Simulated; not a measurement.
A plane-wave DFT run (scalar-relativistic PAW potentials unless the input names others): input and command.

```yaml
crystal:
  lattice:
    - [-2.2126944031, 2.3868971137, 4.8972261129]
    - [2.3868971137, -2.2126944031, 4.8972261129]
    - [2.2823831466, 2.2823831466, -4.8213527736]
  atoms:
    - { symbol: Sr, position: [1.0080166183, 1.0080166183, 0.0149630652] }
    - { symbol: Ge, position: [0.3914180365, 0.3914180365, -0.0185209038] }
    - { symbol: Ge, position: [0.7591867587, 0.2400920271, 0.4933179059] }
    - { symbol: Ge, position: [0.2400920271, 0.7591867587, 0.4933179059] }
    - { symbol: Pd, position: [0.6489815694, 0.6489815694, 0.0169220268] }
basis:
  ecutwfc: 420
kpoints:
  mp_grid: { grid: [8, 8, 10] }
hamiltonian:
  xc: pbe
scf:
  max_iter: 75
output:
  forces: true
  eigenvalues: true
  stress: true
```

```bash
dft run input.yaml --threads 1 --pin off --max-ram 1331MiB --backend cpu --events-out ev --progress --plain --runs-dir out
```

Question: What will the program do with this input?

Answer: The program refuses it, because of no occupation method (scf.occupations: {"method": "gaussian", "width": 0.1} → not typed). With the sound run's settings it is accepted.

Abridged log:
```
Error: YAML parse error: `scf.occupations.method` is required: fixed only where the cell keeps a band gap throughout the run, explicit beside scf.occupations.values (under evaluate: without them), else a smearing such as fermi_dirac (scf.occupations.width is optional; its entry in the input reference gives the default)
```